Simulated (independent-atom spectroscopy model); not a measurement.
# X-ray reflectivity of In / MgO

Model calculation of the specular X-ray reflectivity by Parratt recursion with Névot-Croce roughness and Henke factors; no beam divergence or background; θ is the grazing angle of incidence, not 2θ. Photon energy 17479.3 eV; layers from the top.

```csv
layer,density (g/cm³),thickness (nm),roughness of its top (nm)
In,7.24,4.1,0.2
MgO,3.58,substrate,0.95
```

| θ (°) | log₁₀ R |
| --- | --- |
| 0.1 | -0.02 |
| 0.15 | -0.60 |
| 0.2 | -1.08 |
| 0.25 | -1.47 |
| 0.3 | -1.85 |
| 0.35 | -2.24 |
| 0.4 | -2.64 |
| 0.45 | -3.00 |
| 0.5 | -3.27 |
| 0.55 | -3.42 |
| 0.6 | -3.52 |
| 0.65 | -3.62 |
| 0.7 | -3.73 |
| 0.75 | -3.87 |
| 0.8 | -4.01 |
| 0.85 | -4.15 |
| 0.9 | -4.27 |
| 0.95 | -4.39 |
| 1 | -4.49 |
| 1.05 | -4.59 |
| 1.1 | -4.69 |
| 1.15 | -4.79 |
| 1.2 | -4.88 |
| 1.25 | -4.97 |
| 1.3 | -5.06 |
| 1.35 | -5.15 |
| 1.4 | -5.24 |
| 1.45 | -5.32 |
| 1.5 | -5.41 |
| 1.55 | -5.49 |
| 1.6 | -5.57 |
| 1.65 | -5.65 |
| 1.7 | -5.73 |
| 1.75 | -5.81 |
| 1.8 | -5.89 |
| 1.85 | -5.97 |
| 1.9 | -6.04 |
| 1.95 | -6.12 |
| 2 | -6.20 |
| 2.05 | -6.27 |
| 2.1 | -6.35 |
| 2.15 | -6.43 |
| 2.2 | -6.50 |
| 2.25 | -6.58 |
| 2.3 | -6.66 |
| 2.35 | -6.73 |
| 2.4 | -6.81 |
| 2.45 | -6.88 |
| 2.5 | -6.96 |
| 2.55 | -7.04 |
| 2.6 | -7.11 |
| 2.65 | -7.19 |
| 2.7 | -7.27 |
| 2.75 | -7.34 |
| 2.8 | -7.42 |
| 2.85 | -7.50 |
| 2.9 | -7.58 |
| 2.95 | -7.65 |
| 3 | -7.73 |
| 3.05 | -7.81 |

The reflectivity stays below one half from 0.15° on. Away from its ends the grid shows no minima deeper than 0.02 in log₁₀ R, and log₁₀ R is -7.8 at 3.05°.
